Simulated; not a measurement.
Question: BeF₂ in space group P3_121 (No. 152; Be on 3a, F on 6c) is relaxed with the unnamed program at the r²SCAN level (PAW). What lattice parameters of the conventional cell result?

Answer: a = 4.682 Å, c = 5.140 Å.

Question: Give the free coordinates with the occupied sites.

Answer: In one choice of origin and axes:

```json
[
 {"atom": "Be", "site": "3a", "symmetry": ".2.", "x": "0.5369", "y": "0.5369", "z": "0.0000"},
 {"atom": "F", "site": "6c", "symmetry": "1", "x": "0.4126", "y": "0.2787", "z": "0.2226"}
]
```

Question: Is it a metal or does it have a gap at this level?

Answer: A gap of 9.43 eV, indirect.

The workflow started from a Materials Project entry (that database holds measured and hypothetical structures alike); the Crystallography Open Database files this formula in space group No. 152, but the cells were not matched. Its standing as an ambient phase is unchecked. Symmetry was held in the r²SCAN relaxation; whether a distortion lowers the energy is not shown.

Potentials: the earlier of the program's two PAW sets. The files were generated under PBE; for other functionals the program regenerates the frozen cores, and for LDA and PBEsol the local potential too.
